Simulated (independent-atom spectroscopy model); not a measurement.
k-ratios are calculated against notional pure-element standards by Monte Carlo with 8000 tracks; absorption is included, secondary fluorescence is not, and H to Be give no line.

Q: At 25 keV and take-off angle 40° a compound of density 9.343 g/cm³ gives the k-ratios Gd Lα 0.271, In Lα 0.185, Cu Kα 0.476. It holds only these elements. What is its simplest formula?

A: The composition follows by iterating the matrix correction: GdInCu₄, with mass fractions Gd 29.9 %, In 21.8 %, Cu 48.3 %. The matrix corrections, mass fraction over k-ratio, are Gd 1.10, In 1.18, Cu 1.01; the escaping fractions of the generated X-rays are Gd 0.88, In 0.68, Cu 0.91.

Run: 0.71 s of CPU time on 1 thread of Intel(R) Xeon(R) Processor @ 2.60GHz (shared host), peak memory 0.87 GiB. The time includes the standards where they had not yet been cached.
